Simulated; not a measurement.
The relaxed structure here is a generated cell of Ir: the first start was made by placing the elements on the sites of a structure type, and the end was not matched to a known phase here, so it may be hypothetical. Known forms of Ir include space group No. 225.

A relaxed structure of Ir. Calculation: PBEsol (plane waves to 420 eV, PAW, scalar-relativistic).

```xyz
2
Lattice="2.7192 0.0000 0.0000 -1.3596 2.3549 0.0000 0.0000 0.0000 4.4079" Properties=species:S:1:pos:R:3 pbc="T T T"
Ir     0.0000     1.5699     3.3059
Ir     1.3596     0.7850     1.1020
```

Question: Determine the symmetry and give the standard cell with its independent sites.

Answer: Space group P6₃/mmc (No. 194); a = b = 2.719 Å, c = 4.408 Å, α = β = 90.00°, γ = 120.00°

```json
[
 {"atom": "Ir", "site": "2d", "symmetry": "-6m2", "x": "0.6667", "y": "0.3333", "z": "0.2500"}
]
```

This is the hcp (Mg type).

Question: Give the shortest distances between elements (the closest pairs, up to four, under 3.6 Å).

Answer: Ir–Ir 2.71 Å.

```yaml
volume_per_atom: 14.11 Å³
density: 22.62 g/cm³
band_gap: zero (metallic)
Density of states at the Fermi level: about 1.1 states/eV/atom (0.05 eV Fermi–Dirac broadening, 20×20×11 k-mesh)
```

No spin polarisation in the result.

The run could not lose the symmetry of its start, so the end can be a saddle point.

It was reached from a disturbed copy of a Im-3m (No. 229) cell (bcc (W type)), against which it lies -0.61 eV/atom.
